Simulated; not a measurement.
A starting guess for Ta2C:

```xyz
6
Lattice="4.2040 0.0000 0.0000 0.0000 4.2040 0.0000 0.0000 0.0000 6.4146" Properties=species:S:1:pos:R:3 pbc="T T T"
Ta     0.0000     0.0000     0.0000
Ta     2.1020     2.1020     0.0000
Ta     2.1020     0.0000     1.7319
Ta     0.0000     2.1020     4.6827
C      2.1020     0.0000     4.4902
C      0.0000     2.1020     1.9244
```

Q: What pressure and largest force component does PBEsol in a plane-wave PAW code find here?

A: -19.3 GPa and 4.46 eV/Å.

Q: Cell and atoms are relaxed under the start's symmetry. What changes?

A: The volume shrinks by 30.6 % and the energy changes by -1537 meV/atom; space group P4/nmm. Structure at the end of this first relaxation, on a coarse k-mesh:
```xyz
6
Lattice="3.4914 0.0000 0.0000 0.0000 3.4914 0.0000 0.0000 0.0000 6.4586" Properties=species:S:1:pos:R:3 pbc="T T T"
Ta     0.0000     0.0000     0.0000
Ta     1.7457     1.7457     0.0000
Ta     1.7457     0.0000     2.3743
Ta     0.0000     1.7457     4.0842
C      1.7457     0.0000     4.6873
C      0.0000     1.7457     1.7712
```

A made-up cell: these elements were put on the sites of a structure type; neither database checked (COD, Materials Project) lists it. COD files the formula under space group No. 164. Its standing as an ambient phase is unchecked. The cell was relaxed with PBEsol under the symmetry of its start; whether a distortion lowers the energy is not shown. The run is not spin-polarised. Spin–orbit coupling is left out wherever it is not named.

Potentials: the later of the program's two PAW sets.
